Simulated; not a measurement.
A starting guess for GaSnO$_{3}$:

```
CELL_PARAMETERS angstrom
      3.84940     0.00000     0.00000
      0.00000     3.84940     0.00000
      0.00000     0.00000     4.25260
ATOMIC_POSITIONS crystal
  Ga 0.50000 0.50000 0.58251
  Sn 0.00000 0.00000 0.12359
  O  0.00000 0.50000 0.49416
  O  0.50000 0.00000 0.49416
  O  0.50000 0.50000 0.99578
```

**Question.** What pressure and largest force component does plane-wave PAW r²SCAN+D4 find here?

**Answer.** -11.2 GPa and 2.67 eV/Å.

**Question.** Cell and atoms are relaxed under the start's symmetry. What changes?

**Answer.** The volume shrinks by 3.6 % and the energy changes by -287 meV/atom; space group P4mm. Structure at the end of this first relaxation, on a coarse k-mesh:
```
CELL_PARAMETERS angstrom
      3.57732     0.00000     0.00000
      0.00000     3.57732     0.00000
      0.00000     0.00000     4.74487
ATOMIC_POSITIONS crystal
  Ga 0.50000 0.50000 0.60907
  Sn 0.00000 0.00000 0.18616
  O  0.00000 0.50000 0.45110
  O  0.50000 0.00000 0.45110
  O  0.50000 0.50000 0.99277
```

The start of the workflow was typed in or built on a structure type; neither database checked (COD, Materials Project) lists it. Its standing as an ambient phase is unchecked. Symmetry was held in the r²SCAN+D4 relaxation; its stability against distortions is not shown here. Scalar-relativistic: spin–orbit coupling is off unless named, which matters more the heavier the elements.

Potentials: the earlier of the program's two PAW sets. The files were generated under PBE; for other functionals the program regenerates the frozen cores, and for LDA and PBEsol the local potential too.
